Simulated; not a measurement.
According to PBE (plane waves, PAW), InPt3 in the Cu3Au type structure (Pm-3m) relaxes to a = 4.049 Å. In has 12 nearest neighbours from 2.86 Å (cuboctahedral); Pt has 12 nearest neighbours from 2.86 Å (cuboctahedral). Against the elements it lies at -0.36 eV/atom, with no fitted shifts.

Electronic character: metallic (no gap).

The workflow started from a Materials Project entry (that database holds measured and hypothetical structures alike); the Crystallography Open Database files this formula in space group No. 221, but the cells were not matched. Whether it is the stable phase at ambient conditions was not checked. Symmetry was held in the PBE relaxation; its stability against distortions is not shown here. No spin polarisation was allowed. The references are the lowest solids computed at this level, not always the standard phases. Scalar-relativistic: spin–orbit coupling is off unless named, which matters more the heavier the elements.

Potentials: the later of the program's two PAW sets.
